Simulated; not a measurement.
## Varying the input for As

The reference input for the program (plane-wave DFT with PAW):

```yaml
crystal:
  lattice:
    - [1.8797494575, 1.0852738553, 3.48577]
    - [-1.8797494575, 1.0852738553, 3.48577]
    - [0.0, -2.1705477106, 3.48577]
  atoms:
    - { symbol: As, position: [0.22754, 0.22754, 0.22754] }
    - { symbol: As, position: [0.77246, 0.77246, 0.77246] }
basis:
  ecutwfc: 420
kpoints:
  mp_grid: { grid: [6, 6, 6] }
hamiltonian:
  xc: pbe
scf:
  occupations: { method: gaussian, width: 0.1 }
output:
  forces: true
  stress: true
  eigenvalues: true
```

Command:

```bash
dft run input.yaml --threads 1 --pin off --max-ram 1331MiB --backend cpu --events-out ev --progress --plain --runs-dir out
```

The run converges in 6 SCF iterations on 32 irreducible k-points: pressure 3.47 GPa, largest force 0.108 eV/Å, no gap.

The inputs are trials, many of them unsound on purpose. Their numbers show the effect of the settings and aren't properties of the material. Each trial's input is given as a difference from the reference's; energies are extrapolated to zero smearing where there is one, and pressure is positive in compression. Charged cells sit in a uniform background, and their pressures hang on that convention.

Trial 1:

```diff
 kpoints:
+  band_path: { path: [VBM, CBM], npoints: 5 }
 hamiltonian:
-  xc: pbe
+  xc: pbesol
```

What happens?

The run converges in 6 SCF iterations on 32 irreducible k-points: pressure -0.01 GPa, largest force 0.056 eV/Å, no gap.

Trial 2:

```diff
 kpoints:
-  mp_grid: { grid: [6, 6, 6] }
+  mp_grid: { grid: [3, 3, 3] }
 scf:
+  mixing: { algorithm: msr1, beta: 0.083, ndim: 20, preconditioner: kerker }
+  initial_density: { chi_scale: 0, normalization: atom }
+  eigensolver: { kind: davidson }
+  max_iter: 80
+  convergence: { dr2_threshold: "1e-9 eV" }
+relax:
+  adjacent_minimum: "off"
+  f_tol: 0.02
+md:
+  timestep: 0.5
+  n_steps: 3
+  ensemble: nve
+  temperature: 300
+  initial_velocities: maxwell_boltzmann
+  seed: 92
```

What happens?

The program refuses the input:

```text
Error: YAML parse error: relax, md: an input makes one kind of run: give each of these sections an input of its own (the manual's quickstart, § A run on a saved structure, says how one follows another)
```

Next try, with these keys changed back:

```diff
-relax:
-  adjacent_minimum: "off"
-  f_tol: 0.02
-md:
-  timestep: 0.5
-  n_steps: 3
-  ensemble: nve
-  temperature: 300
-  initial_velocities: maxwell_boltzmann
-  seed: 92
```

The run converges in 11 SCF iterations on 6 irreducible k-points: energy 45.2 meV per atom below the reference, pressure 4.27 GPa, largest force 0.130 eV/Å, gap on the sampled k-points 1.33 eV (the reference is a metal, so it comes from the sampling or the changed settings). It warns that the SCF threshold is loose for the stress.

Trial 3:

```diff
 basis:
-  ecutwfc: 420
+  ecutwfc: 440
```

What does the program give?

The run converges in 6 SCF iterations on 32 irreducible k-points: energy 0.19 meV per atom below the reference, pressure 3.47 GPa, largest force 0.108 eV/Å, no gap.

Trial 4:

```diff
 hamiltonian:
-  xc: pbe
+  xc: lda
 scf:
+  eigensolver: { kind: davidson, full_accuracy: true }
+  max_iter: 100
```

What happens?

The run converges in 6 SCF iterations on 32 irreducible k-points: pressure -1.66 GPa, largest force 0.047 eV/Å, no gap.

Trial 5:

```diff
 crystal:
   atoms:
-    - { symbol: As, position: [0.22754, 0.22754, 0.22754] }
-    - { symbol: As, position: [0.77246, 0.77246, 0.77246] }
+    - { symbol: As, position: [0.67154, 0.81854, 1.11854] }
+    - { symbol: As, position: [1.21646, 1.36346, 1.66346] }
 basis:
-  ecutwfc: 420
+  ecutwfc: 280
 kpoints:
-  mp_grid: { grid: [6, 6, 6] }
+  mp_grid: { grid: [3, 2, 2] }
+  band_path: { path: [VBM, CBM], npoints: 5 }
 hamiltonian:
-  xc: pbe
+  xc: pbesol
 scf:
-  occupations: { method: gaussian, width: 0.1 }
+  occupations: { method: tetrahedron }
+  max_iter: 84
 output:
-  forces: true
+  forces: false
+magnetisation:
+  spin_polarized: true
```

How does this run end?

The program refuses the input:

```text
Error: YAML parse error: error: line 23 column 1: unknown field `magnetisation`, expected one of crystal, accuracy, basis, kpoints, hamiltonian, magnetization, projection, total_charge, correlation, batch, efield, external_charges, scf, relax, neb, saddle, md, ramp, phonons, dielectric, real_time …
```

Next try, without the unknown key:

```diff
-magnetisation:
-  spin_polarized: true
```

It warns that the cutoff lies under the recommended one, 420 eV for these potentials; that the mesh lowers the symmetry; that forces and stress under tetrahedra may miss the energy's slope. The run stops unconverged after 84 SCF iterations:

```text
Error: did not converge after 84 iterations: dr2 = 1.03e-2 (threshold 1.00e-7), under the density mixer `msr1`, which `scf.mixing.algorithm: auto` chose by the deck's other keys (type `scf.mixing.algorithm: msr1` to keep it); raise `scf.max_iter`, which need not help a stalled SCF …
```

Next try, with these keys changed back:

```diff
 crystal:
   atoms:
-    - { symbol: As, position: [0.67154, 0.81854, 1.11854] }
-    - { symbol: As, position: [1.21646, 1.36346, 1.66346] }
+    - { symbol: As, position: [0.22754, 0.22754, 0.22754] }
+    - { symbol: As, position: [0.77246, 0.77246, 0.77246] }
```

It warns that the cutoff lies under the recommended one, 420 eV for these potentials; that the mesh lowers the symmetry; that forces and stress under tetrahedra may miss the energy's slope. The run stops unconverged after 84 SCF iterations:

```text
Error: did not converge after 84 iterations: dr2 = 3.84e-3 (threshold 1.00e-7), under the density mixer `msr1`, which `scf.mixing.algorithm: auto` chose by the deck's other keys (type `scf.mixing.algorithm: msr1` to keep it); raise `scf.max_iter`, which need not help a stalled SCF …
```

Next try, with these keys changed back:

```diff
 scf:
-  occupations: { method: tetrahedron }
+  occupations: { method: gaussian, width: 0.1 }
```

The run converges in 7 SCF iterations on 6 irreducible k-points: pressure 3.43 GPa, no gap. It warns that the cutoff lies under the recommended one, 420 eV for these potentials; that the mesh lowers the symmetry.

Trial 6:

```diff
+total_charge: -0.5
 basis:
+  ecutrho_ratio: 12
 kpoints:
-  mp_grid: { grid: [6, 6, 6] }
+  mp_grid: { kspacing: 0.73 }
 hamiltonian:
-  xc: pbe
+  xc: pw92
 scf:
-  occupations: { method: gaussian, width: 0.1 }
+  occupations: { method: methfessel_paxton }
+  mixing: { beta: 0.15, ndim: 4, q_tf: 0.63 }
+  initial_density: { chi_scale: 0, normalization: atom }
+  max_iter: 80
+  convergence: { dr2_threshold: "1e-6 eV" }
+accuracy: low
```

What happens?

The run converges in 7 SCF iterations on 6 irreducible k-points: pressure 1.75 GPa (with the neutralising background of the charged cell), largest force 0.275 eV/Å, no gap. It warns that the SCF threshold is loose for the forces; that the SCF threshold is loose for the stress.

Trial 7:

```diff
 kpoints:
-  mp_grid: { grid: [6, 6, 6] }
+  mp_grid: { grid: [3, 3, 3] }
 hamiltonian:
-  xc: pbe
+  xc: pbesol
 scf:
-  occupations: { method: gaussian, width: 0.1 }
+  occupations: { method: tetrahedron_uncorrected }
+  convergence: { dr2_threshold: "1e-4 eV" }
 output:
+  efg: {}
```

What does the program give?

The run converges in 6 SCF iterations on 6 irreducible k-points: pressure 0.78 GPa, largest force 0.192 eV/Å, gap on the sampled k-points 1.33 eV (the reference is a metal, so it comes from the sampling or the changed settings). It warns that the printed bands weren't solved further after the SCF; that the SCF threshold is loose for the forces; that the SCF threshold is loose for the stress.

Trial 8:

```diff
-basis:
-  ecutwfc: 420
+basis: {}
 kpoints:
-  mp_grid: { grid: [6, 6, 6] }
+  mp_grid: { kspacing: 0.69 }
+  band_path: { path: [[0, 0, 0], [0.5, 0, 0], [0.5, 0.5, 0.5]], npoints: 8 }
 hamiltonian:
-  xc: pbe
+  xc: revpbe
+  dispersion: d3bj
+  pseudopotentials: { kind: nc }
```

How does this run end?

The run converges in 7 SCF iterations on 6 irreducible k-points: at 1143 eV, the cutoff that these potentials take when none is typed, pressure -0.43 GPa, largest force 0.065 eV/Å, no gap. 

Trial 9:

```diff
 crystal:
+  symmetry: { detect: false }
 scf:
-  occupations: { method: gaussian, width: 0.1 }
+  occupations: { method: tetrahedron }
```

What does the program give?

The run converges in 6 SCF iterations on 112 irreducible k-points: energy 3.81 meV per atom above the reference, pressure 3.69 GPa, largest force 0.129 eV/Å, no gap. It warns that the printed bands weren't solved further after the SCF; that forces and stress under tetrahedra may miss the energy's slope.

Trial 10 (one atom moved):

```diff
 crystal:
   atoms:
-    - { symbol: As, position: [0.77246, 0.77246, 0.77246] }
+    - { symbol: As, position: [0.8492455348, 0.8492455348, 0.6188889305] }
 kpoints:
-  mp_grid: { grid: [6, 6, 6] }
+  mp_grid: { grid: [7, 2, 1] }
```

What happens?

The run converges in 6 SCF iterations on 8 irreducible k-points: energy 1.62 eV per atom above the reference, pressure 27.16 GPa, largest force 4.404 eV/Å, gap on the sampled k-points 0.55 eV (the reference is a metal, so it comes from the sampling or the changed settings). It warns that the mesh lowers the symmetry.

Timing: 13 of the runs behind this (inputs of 2 atoms; 2 unconverged or failed) lasted 1.5 to 23 s of wall time each (median 4.1 s), on one thread (processor not recorded). Among them: PBE single point (5 runs), 1.5 to 14 s each; LDA single point (2 runs), 1.8 to 5.9 s each; revPBE+D3(BJ) single point, 5 s; PBEsol single point (3 runs), 2.4 to 23 s each. Each time covers all that its run computed. The program was a development build.
